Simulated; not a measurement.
A run. Input:

Input:
```yaml
crystal:
  lattice:
    - [4.4986065922, 0.0, 0.0]
    - [0.0, 4.4986065922, 0.0]
    - [0.0, 0.0, 4.4986065922]
  atoms:
    - { symbol: Li, position: [0.5, 0.5, 0.5] }
    - { symbol: In, position: [0.5, 0.0, 0.0] }
    - { symbol: In, position: [0.0, 0.5, 0.0] }
    - { symbol: In, position: [0.0, 0.0, 0.5] }
kpoints:
  mp_grid: { grid: [9, 9, 9] }
hamiltonian:
  xc: r2scan
  pseudopotentials: { kind: paw }
scf:
  occupations: { method: gaussian, width: 0.1 }
relax:
  f_tol: 0.01
  max_steps: 60
  cell: { stress_tol: 0.008 }
output: { eigenvalues: true }
```

Output (shortened):

```
Pseudopotential: Li, paw, valence charge 3
Pseudopotential: In, paw, valence charge 13
Functional definition: r2SCAN
Crystal: 4 atoms, lattice volume = 91.040 Å³
Basis set: ecut = 500 eV, 2325 PW (Γ), exchange–correlation on 144×144×144 points (64 copies of the dense FFT grid, shifted against one another)
Bands: 26, of which v1, the nominal top of the filled ones, is band 21 counted from 1 (20 counted from 0)
Symmetry: 48 space group operations
Space group: Pm-3m (ITA 221), of the structure as read, at distance tolerance 4.5e-5 Å
k-points: 35 of 729
SCF iter   1: F=—  HF=-17041.360412 eV  |F-HF|=—  |Δ(HF+E_count)|=         —  Δρ=7.78e-3  dr2=3.24e-2  dr2_τ=8.13e-3  ethr=1.77e-3  ⟨swp⟩=6.6  Hψ=4398  notcnv=0
preconditioner: auto → Resta (q_TF=auto, 2.398 Å⁻¹)
SCF iter   2: F=—  HF=-17041.391308 eV  |F-HF|=—  |Δ(HF+E_count)|=   3.09e-2  Δρ=2.85e-3  dr2=4.93e-3  dr2_τ=2.24e-4  ethr=7.72e-5  ⟨swp⟩=2.0  Hψ=2073  notcnv=0  defer=27
SCF iter   3: F=—  HF=-17041.392169 eV  |F-HF|=—  |Δ(HF+E_count)|=   8.61e-4  Δρ=7.78e-4  dr2=5.86e-4  dr2_τ=1.05e-5  ethr=1.17e-5  ⟨swp⟩=3.0  Hψ=1584  notcnv=0  defer=27
SCF iter   4: F=—  HF=-17041.392490 eV  |F-HF|=—  |Δ(HF+E_count)|=   3.20e-4  Δρ=1.78e-4  dr2=3.92e-5  dr2_τ=3.04e-7  ethr=1.40e-6  ⟨swp⟩=2.0  Hψ=1219  notcnv=0  defer=27
SCF iter   5: F=—  HF=-17041.392510 eV  |F-HF|=—  |Δ(HF+E_count)|=   2.06e-5  Δρ=2.85e-5  dr2=6.40e-7  dr2_τ=3.16e-8  ethr=9.35e-8  ⟨swp⟩=2.0  Hψ=1619  notcnv=0  defer=27
SCF iter   6: F=-17041.392510 eV  HF=-17041.392510 eV  |F-HF|=3.25e-8  |Δ(HF+E_count)|=   1.35e-7  Δρ=4.73e-6  dr2=1.33e-8  dr2_τ=3.57e-10  ethr=2.38e-10  ⟨swp⟩=8.9  Hψ=4427  notcnv=0
SCF 1 converged in 6 iterations: F = -17041.392510 eV  dr2 = 1.33e-8
relax step   1: F+E_penalty+E_count = -17041.39251035 eV  Δ(F+E_penalty+E_count) = +0.000e0 eV  max|allowed force component| = 0.0 eV/Å  Δτ_max = 0.0000 Å  P = +0.192 GPa  Ω = 91.040 Å³  (6 SCF iters, dr2 threshold 1.00e-7 eV, accepted)
Crystal: 4 atoms, lattice volume = 91.595 Å³
iter 1 solved again at ethr=5.79e-8 eV; its pass at ethr=3.10e-3 eV (dr2=2.43e-5 eV) is discarded
SCF iter   1: F=—  HF=-17041.391048 eV  |F-HF|=—  |Δ(HF+E_count)|=         —  Δρ=1.13e-4  dr2=2.05e-5  dr2_τ=4.98e-4  ethr=5.79e-8  ⟨swp⟩=3.0  Hψ=4897  notcnv=0
preconditioner: auto → Resta (q_TF=auto, 2.396 Å⁻¹)
SCF iter   2: F=—  HF=-17041.392670 eV  |F-HF|=—  |Δ(HF+E_count)|=   1.62e-3  Δρ=1.29e-4  dr2=1.62e-5  dr2_τ=9.33e-8  ethr=4.89e-8  ⟨swp⟩=2.3  Hψ=1673  notcnv=0
SCF iter   3: F=—  HF=-17041.392671 eV  |F-HF|=—  |Δ(HF+E_count)|=   1.55e-6  Δρ=6.54e-5  dr2=3.54e-6  dr2_τ=2.56e-8  ethr=3.85e-8  ⟨swp⟩=1.9  Hψ=978  notcnv=0
SCF iter   4: F=—  HF=-17041.392672 eV  |F-HF|=—  |Δ(HF+E_count)|=   9.01e-7  Δρ=1.22e-5  dr2=1.30e-7  dr2_τ=1.20e-9  ethr=8.43e-9  ⟨swp⟩=2.0  Hψ=1078  notcnv=0
SCF iter   5: F=-17041.392672 eV  HF=-17041.392672 eV  |F-HF|=6.84e-10  |Δ(HF+E_count)|=   9.78e-8  Δρ=2.56e-6  dr2=5.20e-9  dr2_τ=4.58e-11  ethr=2.19e-10  ⟨swp⟩=6.6  Hψ=3679  notcnv=0
SCF 2 converged in 5 iterations: F = -17041.392672 eV  dr2 = 5.20e-9
relax step   2: F+E_penalty+E_count = -17041.39267224 eV  Δ(F+E_penalty+E_count) = -1.619e-4 eV  max|allowed force component| = 0.0 eV/Å  Δτ_max = 0.0000 Å  P = -0.065 GPa  Ω = 91.595 Å³  energy of the carried Pulay correction = -5.489e-5 eV  (5 SCF iters, …
Crystal: 4 atoms, lattice volume = 91.454 Å³
iter 1 solved again at ethr=4.05e-9 eV; its pass at ethr=3.10e-3 eV (dr2=1.70e-6 eV) is discarded
SCF iter   1: F=—  HF=-17041.392613 eV  |F-HF|=—  |Δ(HF+E_count)|=         —  Δρ=2.93e-5  dr2=1.36e-6  dr2_τ=3.18e-5  ethr=4.05e-9  ⟨swp⟩=3.0  Hψ=4889  notcnv=0
preconditioner: auto → Resta (q_TF=auto, 2.396 Å⁻¹)
SCF iter   2: F=—  HF=-17041.392715 eV  |F-HF|=—  |Δ(HF+E_count)|=   1.02e-4  Δρ=3.15e-5  dr2=9.95e-7  dr2_τ=6.25e-9  ethr=3.23e-9  ⟨swp⟩=2.3  Hψ=1665  notcnv=0
SCF iter   3: F=—  HF=-17041.392715 eV  |F-HF|=—  |Δ(HF+E_count)|=   7.82e-8  Δρ=1.58e-5  dr2=2.05e-7  dr2_τ=1.61e-9  ethr=2.37e-9  ⟨swp⟩=1.9  Hψ=991  notcnv=0
SCF iter   4: F=-17041.392715 eV  HF=-17041.392715 eV  |F-HF|=4.31e-9  |Δ(HF+E_count)|=   4.91e-8  Δρ=3.23e-6  dr2=8.82e-9  dr2_τ=8.17e-11  ethr=2.49e-11  ⟨swp⟩=4.6  Hψ=4056  notcnv=0
SCF 3 converged in 4 iterations: F = -17041.392715 eV  dr2 = 8.82e-9
relax step   3: F+E_penalty+E_count = -17041.39271483 eV  Δ(F+E_penalty+E_count) = -4.259e-5 eV  max|allowed force component| = 0.0 eV/Å  Δτ_max = 0.0000 Å  P = -0.001 GPa  Ω = 91.454 Å³  energy of the carried Pulay correction = -4.100e-5 eV  (4 SCF iters, …
Crystal: 4 atoms, lattice volume = 91.454 Å³
iter 1 solved again at ethr=1.50e-7 eV; its pass at ethr=3.10e-3 eV (dr2=6.30e-5 eV) is discarded
SCF iter   1: F=—  HF=-17041.392756 eV  |F-HF|=—  |Δ(HF+E_count)|=         —  Δρ=4.83e-6  dr2=9.42e-9  dr2_τ=1.30e-8  ethr=1.50e-7  ⟨swp⟩=3.1  Hψ=6499  notcnv=0
preconditioner: auto → Resta (q_TF=auto, 2.396 Å⁻¹)
SCF iter   2: F=—  HF=-17041.392755 eV  |F-HF|=—  |Δ(HF+E_count)|=   2.22e-7  Δρ=2.98e-6  dr2=4.24e-9  dr2_τ=2.94e-10  ethr=2.24e-11  ⟨swp⟩=2.9  Hψ=2105  notcnv=0
SCF iter   3: F=—  HF=-17041.392755 eV  |F-HF|=—  |Δ(HF+E_count)|=   3.78e-9  Δρ=7.11e-7  dr2=4.85e-10  dr2_τ=7.06e-11  ethr=1.01e-11  ⟨swp⟩=2.0  Hψ=1086  notcnv=0
SCF iter   4: F=—  HF=-17041.392755 eV  |F-HF|=—  |Δ(HF+E_count)|=  2.33e-10  Δρ=2.33e-7  dr2=4.31e-11  dr2_τ=2.43e-12  ethr=1.16e-12  ⟨swp⟩=2.5  Hψ=1520  notcnv=0
SCF iter   5: F=—  HF=-17041.392755 eV  |F-HF|=—  |Δ(HF+E_count)|=  7.28e-12  Δρ=5.54e-8  dr2=2.21e-12  dr2_τ=2.27e-13  ethr=1.00e-12  ⟨swp⟩=1.0  Hψ=910  notcnv=0
SCF iter   6: F=-17041.392755 eV  HF=-17041.392755 eV  |F-HF|=1.09e-11  |Δ(HF+E_count)|=  3.64e-12  Δρ=5.54e-9  dr2=3.28e-14  dr2_τ=4.25e-16  ethr=1.00e-12  ⟨swp⟩=5.8  Hψ=3706  notcnv=0
SCF 4 converged in 6 iterations: F = -17041.392755 eV  dr2 = 3.28e-14
relax step   4: F+E_penalty+E_count = -17041.39275542 eV  Δ(F+E_penalty+E_count) = -4.059e-5 eV  max|allowed force component| = 0.0 eV/Å  Δτ_max = 0.0000 Å  P = +0.000 GPa  Ω = 91.454 Å³  stress off target by 4.54e-5 GPa  SCF on the basis re-selected at this …
basis re-selected at this cell: Δ(F+E_penalty+E_count) = -4.059e-5 eV, ΔP = +0.001 GPa vs the last step
the relaxation is at rest under the 48 symmetry operations that the run kept from its start: a minimum is not shown …
SCF converged after 6 iterations
Free energy (F): -17041.392755 eV
Harris-Foulkes:  -17041.392755 eV  (|F-HF|=1.09e-11)
Internal energy: -17041.385769 eV  (E = F + TS)
E sigma→0 (E₀):  -17041.389262 eV
Entropy (-TS):   -0.006986 eV (-1.747 meV/atom)
Fermi energy:    9.232600 eV
--- Per-component energies (eV) ---
  E_band       = -203.644776
  E_kinetic    = 747.958115
  E_local      = -3587.999268  (includes V_loc(G=0)·N_el)
  E_nonlocal   = 1066.465363
  E_hartree    = 1414.497469
  E_xc         = -614.683162
  E_vxc        = -337.926959  (∫ρ·V_xc dr)
  E_paw        = -12569.164450  (= ΣΔE_a)
  E_vpaw       = -945.171952  (= ΣTr[D̂ρ^β])
  E_aug_tail   = -0.000079  (compensation charges beyond the density's cutoff)
  E_vtau       = 24.035073  (kinetic-family band-sum trace: ∫τ·v_τ [+ j·A + Jᵃ·Aᵃ] dr)
  E_ewald      = -3501.356394
  E_core_change = 2.896638  (= ΣΔE_core)
  E_smearing   = -0.006986  (= −TS)
  E_closure    = 0.000000  (closes the sum)
  Σ components = -17041.392755   (vs F -17041.392755, Δ=0.00e0)
  [band-id]    e_kinetic+e_local+e_nonlocal+2·e_hartree+e_vxc+e_vpaw+e_augmentation_tail+e_vtau = -203.644769   (vs E_band -203.644776, Δ=7.07e-6)
--- Forces (eV/Å), atoms counted from 1 ---
  atom   1  Li     0.00000000     0.00000000     0.00000000
  atom   2  In     0.00000000     0.00000000     0.00000000
  atom   3  In     0.00000000     0.00000000     0.00000000
  atom   4  In     0.00000000     0.00000000     0.00000000
  max |Σ_I F_I| component: 0.0 eV/Å
--- Stress (GPa, compression-positive) ---
        0.000045       0.000000       0.000000
        0.000000       0.000045       0.000000
        0.000000       0.000000       0.000045
  P = ⅓ Tr σ = 0.0000 GPa (0.000 kbar)
--- Band table (eV; the first three rows and the last of 35) ---
  k-point 0: bands = ["-39.4166", "-6.2907", "-6.2907", "-6.2907", "-6.2854", "-6.0748", "-6.0748", "-5.8455", "-5.8455", "-5.8455", "-5.7396", "-5.7396", "-5.6052", "-5.5456", "-5.5456", "-5.5456", "-0.5628", "7.3338", "7.3338", "7.3338", "7.7967", "7.7967", …
  k-point 1: bands = ["-39.4166", "-6.2869", "-6.2721", "-6.2721", "-6.2702", "-6.0716", "-6.0612", "-5.8493", "-5.8469", "-5.8469", "-5.7517", "-5.7393", "-5.6161", "-5.5704", "-5.5704", "-5.5456", "-0.4679", "5.9936", "7.4559", "7.4559", "7.8654", "9.1065", …
  k-point 2: bands = ["-39.4166", "-6.2770", "-6.2280", "-6.2179", "-6.2179", "-6.0631", "-6.0234", "-5.8594", "-5.8512", "-5.8512", "-5.7866", "-5.7387", "-5.6469", "-5.6392", "-5.6392", "-5.5456", "-0.1852", "4.5604", "7.8137", "7.8137", "8.0640", …
  k-point 34: bands = ["-39.4165", "-6.1594", "-6.1441", "-6.1441", "-6.1165", "-6.0654", "-6.0654", "-6.0518", "-5.8283", "-5.8117", "-5.8117", "-5.7854", "-5.7854", "-5.6128", "-5.6128", "-5.5963", "4.0257", "4.8488", "4.8488", "5.6780", "6.5191", "6.5191", …
--- Relaxed structure (3 steps of the walk, 3 accepted, 1 SCFs on fresh bases) ---
  F+E_penalty+E_count = -17041.39275542 eV   max|allowed force component| = 0.0 eV/Å   (the final SCF, on the basis selected at the relaxed cell)
  cell:  # Å, volume = 91.4540 Å³
    - [4.505409592509781, 0.0, 0.0]
    - [0.0, 4.505409592509781, 0.0]
    - [0.0, 0.0, 4.505409592509781]
  atoms:
    - { symbol: Li, position: [0.49999999999999994, 0.49999999999999994, 0.49999999999999994] }
    - { symbol: In, position: [0.49999999999999994, 0.0, 0.0] }
    - { symbol: In, position: [0.0, 0.49999999999999994, 0.0] }
    - { symbol: In, position: [0.0, 0.0, 0.49999999999999994] }
```

Cost: roughly 50 core-seconds on shared cores.

The first step of the workflow began from a Materials Project structure, measured or hypothetical; the Crystallography Open Database copy checked does not list it. With Li and In taken as one species the cell has the higher symmetry Fm-3m, so it may be an ordered model of a mixed-site phase. Whether it is the stable phase at ambient conditions was not checked. Symmetry was held in the r²SCAN relaxation; its stability against distortions is not shown here. Scalar-relativistic: spin–orbit coupling is off unless named, which matters more the heavier the elements.

Potentials: the later of the program's two PAW sets.

The program is a plane-wave DFT code.
